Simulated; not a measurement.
An input:

Input:
```yaml
crystal:
  lattice:
    - [3.8910753841, 0.0, 0.0]
    - [0.0, 3.8910753841, 0.0]
    - [0.0, 0.0, 3.8910753841]
  atoms:
    - { symbol: Sr, position: [0.0, 0.0, 0.0] }
    - { symbol: Ti, position: [0.5, 0.5, 0.5] }
    - { symbol: O, position: [0.0, 0.5, 0.5] }
    - { symbol: O, position: [0.5, 0.5, 0.0] }
    - { symbol: O, position: [0.5, 0.0, 0.5] }
kpoints:
  mp_grid: { grid: [7, 7, 7] }
basis: { xc_grid: 2 }
hamiltonian:
  xc: pbesol
  pseudopotentials: { kind: paw }
scf:
  occupations: { method: gaussian, width: 0.01 }
relax:
  f_tol: 0.002
  max_steps: 60
  cell: { stress_tol: 0.03 }
output: { eigenvalues: true }
```

Task: How many symmetry operations and irreducible k-points will the run report?

Result: 48 operations, 20 of 343 k-points.

Task: With a cutoff of 420 eV, how many plane waves at Γ?

Result: 1189.

It took roughly 7 core-seconds on shared server cores.

Space group Pm-3m (cubic perovskite). Symmetry was held in the PBEsol relaxation. The run is not spin-polarised.

Potentials: the later of the program's two PAW sets.

The program is a plane-wave DFT code.
